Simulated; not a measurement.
AlN, first-principles data

AlN:
```cif
data_Al2N2
_chemical_formula_sum 'Al2 N2'
_space_group_name_H-M_alt 'P63/mmc'
_space_group_IT_number 194
_space_group_name_Hall '-P 6c 2c'
_cell_length_a 2.82543
_cell_length_b 2.82543
_cell_length_c 4.83562
_cell_angle_alpha 90.000
_cell_angle_beta 90.000
_cell_angle_gamma 120.000
loop_
_atom_site_label
_atom_site_type_symbol
_atom_site_symmetry_multiplicity
_atom_site_Wyckoff_symbol
_atom_site_fract_x
_atom_site_fract_y
_atom_site_fract_z
_atom_site_occupancy
Al1 Al 2 a 0.00000 0.00000 0.00000 1
N1 N 2 c 0.33333 0.66667 0.25000 1
```

Space group P6_3/mmc (No. 194), NiAs type; conventional cell a = 2.825 Å, b = 2.825 Å, c = 4.836 Å, α = 90.00°, β = 90.00°, γ = 120.00°.

Method: HSE06 (plane waves, PAW). Structure relaxed to zero pressure with the same functional. Other levels are named where they apply.

Cell and energy:

- Volume per atom = 8.36 Å³
- Density = 4.07 g/cm³

Electronic structure:

* **Band gap**: 6.32 eV (indirect)
* **Valence-band maximum**: at Γ
* **Conduction-band minimum**: on the L–M line, 36 % of the way from L (6 equivalent valleys)
* **Smallest direct gap on the standard path**: 6.77 eV

Mechanics:

* **Bulk modulus (Birch–Murnaghan fit)**: 2690 kbar
* **Pressure derivative B′**: 3.9

Charges:

* **Bader charges**: Al +2.51, N -2.51 e

The cell is a constructed one: a structure type filled with these elements; the Crystallography Open Database copy checked does not list it. It is not the phase usual at ambient conditions (space group No. 186, 216). The cell was relaxed with HSE06 under the symmetry of its start; whether a distortion lowers the energy is not shown. The hybrid was solved on a coarse mesh, the path and, where they were found, the r²SCAN edge points; its band edges are the extreme levels among these.

Potentials: the later of the program's two PAW sets.
